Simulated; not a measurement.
## Polymorphs of MgB2

17 relaxations of MgB2 ended in 11 distinct structures. Method: PBE (plane waves to 420 eV, PAW, scalar-relativistic).

| # | space group | Pearson | type | E − E(lowest) (eV/atom) | V (Å³/atom) | runs ending here |
|---|---|---|---|---|---|---|
| 1 | P6/mmm | hP3 | AFLOW prototype AB2_hP3_191_a_d (C32, as in AlB2) | 0.00 | 9.62 | 7 |
| 2 | Fmm2 | oF12 | – | 0.17 | 10.54 | 1 |
| 3 | P-62m | hP9 | – | 0.26 | 13.69 | 1 |
| 4 | P6/mmm | hP6 | – | 0.32 | 11.19 | 1 |
| 5 | I4/mmm | tI12 | – | 0.65 | 12.99 | 1 |
| 6 | Pmm2 | oP6 | – | 0.69 | 10.59 | 1 |
| 7 | R-3m | hR3 | – | 0.87 | 10.53 | 1 |
| 8 | I4/mcm | tI12 | – | 1.02 | 11.51 | 1 |
| 9 | I4/mmm | tI6 | AFLOW prototype AB2_tI6_139_a_e (C11_b, as in Si2Mo) | 1.06 | 10.07 | 1 |
| 10 | P4₂/mnm | tP6 | – | 1.44 | 14.78 | 1 |
| 11 | P-62m | hP9 | – | 1.74 | 11.39 | 1 |

All are gapless at this level. P6/mmm, hP3, AFLOW prototype AB2_hP3_191_a_d (C32, as in AlB2) is the lowest of the structures calculated here.

```cif
data_B2Mg
_chemical_formula_sum 'Mg1 B2'
_space_group_name_H-M_alt 'P6/mmm'
_space_group_IT_number 191
_space_group_name_Hall '-P 6 2'
_cell_length_a 3.07432
_cell_length_b 3.07432
_cell_length_c 3.52754
_cell_angle_alpha 90.000
_cell_angle_beta 90.000
_cell_angle_gamma 120.000
loop_
_atom_site_label
_atom_site_type_symbol
_atom_site_symmetry_multiplicity
_atom_site_Wyckoff_symbol
_atom_site_fract_x
_atom_site_fract_y
_atom_site_fract_z
_atom_site_occupancy
Mg1 Mg 1 a 0.00000 0.00000 0.00000 1
B1 B 2 d 0.33333 0.66667 0.50000 1
```

Each run could gain symmetry but not lose that of its start, so entries can be saddle points. From databases, or of a type measured for this composition: P6/mmm, hP3, AFLOW prototype AB2_hP3_191_a_d (C32, as in AlB2); the others are generated cells (placed on structure types, drawn at random, substituted or restacked) that were not matched to a known phase here. Static energies at zero pressure. No spin polarisation in the result.
